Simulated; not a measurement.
AlBRu:
```cif
data_Al4B4Ru4
_chemical_formula_sum 'Al4 B4 Ru4'
_space_group_name_H-M_alt 'Cmcm'
_space_group_IT_number 63
_space_group_name_Hall '-C 2c 2'
_cell_length_a 2.85372
_cell_length_b 13.53408
_cell_length_c 3.39708
_cell_angle_alpha 90.000
_cell_angle_beta 90.000
_cell_angle_gamma 90.000
loop_
_atom_site_label
_atom_site_type_symbol
_atom_site_symmetry_multiplicity
_atom_site_Wyckoff_symbol
_atom_site_fract_x
_atom_site_fract_y
_atom_site_fract_z
_atom_site_occupancy
Al1 Al 4 c 0.00000 0.30374 0.25000 1
B1 B 4 c 0.00000 0.46920 0.25000 1
Ru1 Ru 4 c 0.00000 0.09436 0.25000 1
```
(The calculation used a cell of 6 atoms; values per cell refer to that cell.)

Relaxed with PBEsol.

Problem. Which orbitals make up the states near the Fermi level at the PBEsol level (PAW)?

Solution. Within 0.5 eV of the Fermi level: Ru 4d 63 %, B 2p 16 %, Al 3p 14 %. Projections are on Löwdin-orthogonalised atomic valence shells; empty p or d shells of many metals are not among them.

Problem. Tabulate the density of states.

Solution. States/eV per cell of 6 atoms, in 0.25 eV bins, energy from the Fermi level.

```csv
E (eV),total,Ru 4d,B 2p,Al 3p
-7.85,1.42,0.38,0.38,0.31
-7.60,1.75,0.48,0.57,0.32
-7.35,1.40,0.40,0.46,0.25
-7.10,1.63,0.52,0.56,0.25
-6.85,2.54,0.91,1.01,0.26
-6.60,2.48,0.89,1.06,0.21
-6.35,2.79,1.00,1.08,0.35
-6.10,2.96,1.13,1.04,0.46
-5.85,2.98,1.32,0.89,0.52
-5.60,2.59,1.26,0.69,0.44
-5.35,2.17,1.18,0.51,0.33
-5.10,4.15,2.36,0.98,0.59
-4.85,5.02,2.90,0.93,0.98
-4.60,4.23,2.45,0.66,0.95
-4.35,2.32,1.45,0.23,0.54
-4.10,2.04,1.41,0.21,0.33
-3.85,3.35,2.39,0.46,0.35
-3.60,3.80,2.60,0.45,0.54
-3.35,4.92,3.47,0.41,0.77
-3.10,5.00,3.69,0.34,0.73
-2.85,3.57,2.60,0.22,0.58
-2.60,5.39,3.50,0.34,1.10
-2.35,3.87,2.50,0.35,0.66
-2.10,1.58,1.31,0.11,0.12
-1.85,2.47,2.13,0.13,0.17
-1.60,2.66,2.30,0.14,0.16
-1.35,2.46,2.00,0.18,0.19
-1.10,2.01,1.53,0.20,0.19
-0.85,1.99,1.47,0.22,0.18
-0.60,2.14,1.55,0.25,0.18
-0.35,1.49,0.99,0.25,0.17
-0.10,2.49,1.59,0.37,0.36
0.15,2.62,1.66,0.38,0.36
0.40,2.16,1.29,0.40,0.30
0.65,3.34,2.10,0.49,0.40
0.90,2.12,1.11,0.37,0.31
1.15,2.87,1.31,0.69,0.37
1.40,1.88,0.78,0.36,0.27
1.65,1.61,0.52,0.29,0.28
1.90,3.57,1.10,0.69,0.58
2.15,3.01,0.82,0.60,0.55
2.40,2.71,0.73,0.59,0.47
2.65,2.98,0.83,0.71,0.44
2.90,2.99,0.81,0.73,0.43
3.15,2.97,0.82,0.70,0.46
3.40,2.19,0.52,0.52,0.43
3.65,1.72,0.32,0.34,0.35
3.90,1.78,0.31,0.38,0.36
4.15,1.97,0.31,0.44,0.39
4.40,2.39,0.35,0.54,0.45
4.65,3.03,0.42,0.72,0.52
```

The start of the workflow was typed in or built on a structure type; neither database checked (COD, Materials Project) lists it. Its standing as an ambient phase is unchecked. The PBEsol relaxation kept the symmetry of its start; whether a distortion lowers the energy is not shown. The run is not spin-polarised. Spin–orbit coupling is left out wherever it is not named.

Potentials: the earlier of the program's two PAW sets. The files were generated under PBE; for other functionals the program regenerates the frozen cores, and for LDA and PBEsol the local potential too.
